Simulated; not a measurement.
With r²SCAN (plane waves, PAW), In₃Ru in the tetragonal phase (P4_2/mnm; In on 8j, In on 4c, Ru on 4f) relaxes to a = 7.022 Å, c = 7.298 Å. Its formation energy from the elements is -23 kJ/mol-atom, with no fitted shifts.

The Kohn–Sham gap is 0.38 eV (indirect). The valence maximum lies on the A–Z line, 12 % of the way from A and the conduction minimum on the Γ–Z line, 78 % of the way from Γ (2 equivalent valleys). HSE06 on the same cell gives 0.56 eV. Gap from r²SCAN with spin–orbit coupling: 0.38 eV. The electron mass is 0.52, 0.93, 0.93 mₑ (principal values). The hole mass is 0.22, 0.24, 1.1 mₑ (principal values).

The bulk modulus is 93.2 GPa. Bader charges are In +0.27 to +0.29, Ru -0.86 e.

The first step of the workflow began from a Materials Project structure, measured or hypothetical; the Crystallography Open Database copy checked does not list it. Whether it is the stable phase at ambient conditions was not checked. The cell was relaxed with r²SCAN under the symmetry of its start; its stability against distortions is not shown here. The run is not spin-polarised. The references are the lowest solids computed at this level, not always the standard phases. Scalar-relativistic: spin–orbit coupling is off unless named, which matters more the heavier the elements.

Potentials: the later of the program's two PAW sets.
